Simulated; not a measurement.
LiNbO$_{2}$ in space group P6_3/mmc (No. 194; Li on 2a, Nb on 2d, O on 4f) under volume change, plane-wave PAW PBEsol, shape and atoms relaxed at each volume.

| V (Å³/atom) | E − E(relaxed) (meV/atom) | P (GPa) | gap on the k-mesh (eV) |
|---|---|---|---|
| 8.563 | 44.0 | 18.17 | 1.75 |
| 8.845 | 18.3 | 11.05 | 1.72 |
| 9.128 | ___ | ___ | ___ |
| 9.410 | 0.0 | 0.00 | 1.66 |
| 9.692 | ___ | ___ | ___ |
| 9.975 | 14.7 | -7.93 | 1.62 |
| 10.257 | 31.5 | -11.02 | 1.57 |

Question: Fill in the missing entries.

Answer: 
- 9.692, E − E(relaxed) (meV/atom): 3.9
- 9.692, P (GPa): -4.29
- 9.692, gap on the k-mesh (eV): 1.64
- 9.128, E − E(relaxed) (meV/atom): 4.3
- 9.128, P (GPa): 5.07
- 9.128, gap on the k-mesh (eV): 1.69

Question: What does a third-order Birch–Murnaghan fit give for V₀, B₀ and B′?

Answer: V₀ = 9.41 Å³/atom, B₀ = 155 GPa, B′ = 4.5.

Question: How does the gap respond to pressure near equilibrium?

Answer: dE_g/d ln V ≈ -0.9 eV, so dE_g/dP = −(dE_g/d ln V)/B₀ ≈ 5.9 meV/GPa (for the gap sampled on this mesh).

The first step of the workflow began from a Materials Project structure, measured or hypothetical; the Crystallography Open Database files this formula in space group No. 194, but the cells were not matched. Its standing as an ambient phase is unchecked. The cell was relaxed with PBEsol under the symmetry of its start; its stability against distortions is not shown here. The run is not spin-polarised. Scalar-relativistic: spin–orbit coupling is off unless named, which matters more the heavier the elements.

Potentials: the later of the program's two PAW sets.
